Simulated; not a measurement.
One crystal and one scan (scan of one atom of the cell) at two levels, PBE-D3(BJ) (plane waves to 420 eV, PAW, scalar-relativistic) and r2SCAN+rVV10 (plane waves to 500 eV, PAW, scalar-relativistic), each from its own relaxed cell and both on a 16×16×16 k mesh.

The crystal is hypothetical Ga (space group Fmmm); one Ga atom of a 2-atom cell moves by s along Cartesian z, with its periodic images.

Energies are smeared free energies. Ga was placed on the black-P prototype; in this space group it isn't among the measured cells at hand, so it is a hypothetical phase, unless it forms under other conditions. Ga was relaxed with its symmetry unable to fall. The relaxation of Ga began in Cmce and ended in this group. With partly filled bands, energies and forces of such displacements shift with the k mesh and the smearing. Both scans cover s from -0.530 to 0.530 Å.

| quantity | run 1 | run 2 |
|---|---|---|
| Lattice constant a (Å) | 2.787 | 2.743 |
| Lattice constant b (Å) | 5.032 | 5.060 |
| Lattice constant c (Å) | 10.37 | 10.26 |
| Relaxed volume (Å³/atom) | 18.18 | 17.80 |
| Energy at s = 0.530 Å (meV/cell) | 941 | 1000 |
| Force along the line at s = -0.530 Å (eV/Å) | 2.788 | 3.061 |
| Force constant k = d²E/ds² at s = 0 (finite differences) (eV/Å²) | 4.53 | 4.78 |
| Zone-centre optical wavenumber from k (cm⁻¹) | 188 | 193 |

**Question.** Which run is which level?

**Answer.** Run 1 is PBE-D3(BJ), run 2 is r2SCAN+rVV10. PBE-D3(BJ) gives the higher value for: lattice constant a; lattice constant c; relaxed volume. PBE-D3(BJ) gives the lower value for: lattice constant b; energy at s = 0.530 Å; force along the line at s = -0.530 Å; force constant k = d²E/ds² at s = 0; zone-centre optical wavenumber from k. Both give the same symmetry of the curve: not even: the positive side lies higher at ±0.530 Å.

(For displaced atoms, the force is minus the slope of the energy, and its curvature is a force constant, which sets phonon frequencies.)
